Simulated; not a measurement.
According to DFT-r²SCAN with PAW potentials, MoPt in the CsCl type structure (Pm-3m) relaxes to a = 3.158 Å. Its formation energy from the elements is 0.27 eV/atom, with no fitted shifts.

Electronic character: metallic (no gap). Gap from r²SCAN with spin–orbit coupling: none (metallic).

The bulk modulus is 264 GPa. The relaxed-ion elastic constants in GPa are C11 = 59.8, C12 = 366, C44 = 97.2. Bader charges are Pt -0.96, Mo +0.96 e.

The start of the workflow was typed in or built on a structure type; neither database checked (COD, Materials Project) lists it. The r²SCAN relaxation kept the symmetry of its start. At this level the phase is mechanically unstable (C11 is below C12), so it is not even metastable. No spin polarisation was allowed. Its formation energy is positive at this level, so it is also unstable against separation into the elements. As this level gives no gap, shear constants depend on the k-mesh and smearing (Fermi–Dirac, 0.1 eV here). On the denser mesh and wider smearing of the elastic run this cell carries a stress of 0.3 GPa. The references are the lowest solids computed at this level, not always the standard phases. Scalar-relativistic: spin–orbit coupling is off unless named, which matters more the heavier the elements.

Potentials: the later of the program's two PAW sets.
